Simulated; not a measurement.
Data:

GaN:
Space group Pm-3m (No. 221); a = 2.7026 Å, b = 2.7026 Å, c = 2.7026 Å, α = 90.00°, β = 90.00°, γ = 90.00°

| atom | site | symmetry | x | y | z |
|---|---|---|---|---|---|
| Ga | 1a | m-3m | 0.0000 | 0.0000 | 0.0000 |
| N | 1b | m-3m | 0.5000 | 0.5000 | 0.5000 |

This is the PBEsol-relaxed structure.

All from PBEsol (plane waves, PAW), unless another level is named. Give the bulk modulus (Birch–Murnaghan fit).

169 GPa.

Next, the elastic constants (relaxed ions, GPa)?

C11 = 303, C12 = 101, C44 = -74.1.

The cell is a constructed one: a structure type filled with these elements; neither database checked (COD, Materials Project) lists it. It is not the phase usual at ambient conditions (space group No. 186, 216). The cell was relaxed with PBEsol under the symmetry of its start. At this level the phase is dynamically unstable (imaginary phonons). As this level gives no gap, shear constants depend on the k-mesh and smearing (Fermi–Dirac, 0.1 eV here).

Potentials: the earlier of the program's two PAW sets. The files were generated under PBE; for other functionals the program regenerates the frozen cores, and for LDA and PBEsol the local potential too.
